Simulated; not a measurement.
C (lonsdaleite, P6_3/mmc) at seven volumes, the unnamed program at the HSE06 level (PAW), shape and atoms relaxed at each. One row is withheld.

```csv
V (Å³/atom),P (GPa),gap on the k-mesh (eV)
5.083,52.52,3.92
5.250,32.51,4.07
5.418,15.11,4.20
5.585,0.00,4.33
5.753,-13.18,4.45
5.920,-24.65,4.56
6.088,?,?
```

**Question.** Fit the shown pressures and predict the withheld one.

**Answer.** P = (3/2)B₀(x^(7/2) − x^(5/2))[1 + (3/4)(B′ − 4)(x − 1)] with x = (V₀/V)^(2/3). Least squares on the six rows gives V₀ = 5.585 Å³/atom, B₀ = 470 GPa, B′ = 3.62. At V = 6.088, x = 0.9441 and P = -34.66 GPa. The run itself gave -34.62 GPa.

**Question.** Do the same for the gap.

**Answer.** A parabola in y = ln(V/V₀) gives E_g = 4.33 + (4.1)y + (-3)y² eV; at y = 0.0862 that is 4.66 eV. The run gave 4.67 eV.

The HSE06 relaxation kept the symmetry of its start.

Potentials: the later of the program's two PAW sets.
